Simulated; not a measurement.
A relaxed structure of NbC. Space group P6₃/mmc (No. 194), AFLOW prototype AB_hP12_194_af_bf (as in MoC). Method: PBEsol (plane waves to 420 eV, PAW, scalar-relativistic).

```cif
data_C6Nb6
_chemical_formula_sum 'Nb6 C6'
_space_group_name_H-M_alt 'P 1'
_space_group_IT_number 1
_cell_length_a 3.13063
_cell_length_b 3.13063
_cell_length_c 15.54633
_cell_angle_alpha 90.000
_cell_angle_beta 90.000
_cell_angle_gamma 120.000
loop_
_space_group_symop_operation_xyz
  'x, y, z'
loop_
_atom_site_label
_atom_site_type_symbol
_atom_site_fract_x
_atom_site_fract_y
_atom_site_fract_z
_atom_site_occupancy
Nb1 Nb 0.00000 0.00000 0.25000 1
Nb2 Nb 0.00000 0.00000 0.75000 1
Nb3 Nb 0.33333 0.66667 0.58366 1
Nb4 Nb 0.66667 0.33333 0.08366 1
Nb5 Nb 0.66667 0.33333 0.41634 1
Nb6 Nb 0.33333 0.66667 0.91634 1
C1 C 0.00000 0.00000 0.00000 1
C2 C 0.00000 0.00000 0.50000 1
C3 C 0.33333 0.66667 0.16508 1
C4 C 0.66667 0.33333 0.66508 1
C5 C 0.66667 0.33333 0.83492 1
C6 C 0.33333 0.66667 0.33492 1
```

| Property | Result |
|---|---|
| Volume per atom | 11.00 Å³ |
| Band gap | no gap (metallic) |
| Density of states at the Fermi level | about 0.39 states/eV/atom (0.05 eV Fermi–Dirac broadening, 14×14×3 k-mesh) |
| Shortest distances | C–Nb 2.21 Å; C–C 2.64 Å; Nb–Nb 3.13 Å |
| k-mesh | 14×14×3 |

No spin polarisation in the result.

The run could not lose the symmetry of its start.

The first start was generated by placing the elements on the sites of a structure type. Materials Project lists a structure of NbC in the same space group, P6₃/mmc (No. 194); the sites were not compared with it, nor with measured phases. Known forms of NbC include space group No. 225.
